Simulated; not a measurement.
# CsI (Fm-3m) at 4 levels of theory

One geometry, relaxed with PBE; plane waves with PAW potentials, scalar-relativistic unless the row names spin-orbit coupling. No spin polarisation but for the spin–orbit row. Gaps are the least over mesh and band path; pressure is positive in compression, and isn't given for hybrids.

```xyz
2
Lattice="0.0000 3.9276 3.9276 3.9276 0.0000 3.9276 3.9276 3.9276 0.0000" Properties=species:S:1:pos:R:3 pbc="T T T"
Cs    0.0000    0.0000    0.0000
I     3.9276    3.9276    3.9276
```

```csv
level,cutoff (eV),k mesh,gap (eV),pressure (GPa)
PBE,420,6×6×6,3.87,0.0
```

**Question.** What comes out on the same cell with HSE06, PBE with spin-orbit coupling, LDA?

**Answer.**
```json
{"level": "HSE06", "cutoff (eV)": "420", "k mesh": "4×4×4", "gap (eV)": "4.83", "pressure (GPa)": "-"}
{"level": "PBE with spin-orbit coupling", "cutoff (eV)": "420", "k mesh": "6×6×6", "gap (eV)": "3.56", "pressure (GPa)": "0.0"}
{"level": "LDA", "cutoff (eV)": "420", "k mesh": "6×6×6", "gap (eV)": "3.51", "pressure (GPa)": "-1.4"}
```

Spin-orbit coupling matters for the bands of heavy elements and enters only rows that name it.

It was reached by relaxing an invented guess, and it needn't be the stable form of this composition.

Wall times with 2 atoms in the input, where recorded: PBE cell relaxation, 11 s; PBE single point, 16 s; LDA single point, 16 s; PBE single point with spin-orbit coupling, 47 s; HSE06 single point, 5.1 min. They ran on one thread of Arm Neoverse V1. Each time covers all that its run computed. The hosts were shared with other jobs. The program was a development build.
